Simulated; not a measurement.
With PBE in a plane-wave PAW code, Na2PdC2 in the trigonal phase (P-3m1; Na on 2d, Pd on 1a, C on 2c) relaxes to a = 4.516 Å, c = 5.261 Å. Against the elements it lies at 2.3 kJ/mol-atom, with no fitted shifts.

It is gapped at this level: 0.84 eV (indirect). The valence maximum lies at A and the conduction minimum at L (3 equivalent valleys). The electron mass is 0.14, 0.21, 0.78 mₑ (principal values).

The bulk modulus is 31.2 GPa.

The first step of the workflow began from a Materials Project structure, measured or hypothetical; the Crystallography Open Database copy checked does not list it. Its standing as an ambient phase is unchecked. The cell was relaxed with PBE under the symmetry of its start; its stability against distortions is not shown here. The run is not spin-polarised. The references are the lowest solids computed at this level, not always the standard phases. Scalar-relativistic: spin–orbit coupling is off unless named, which matters more the heavier the elements.

Potentials: the later of the program's two PAW sets.
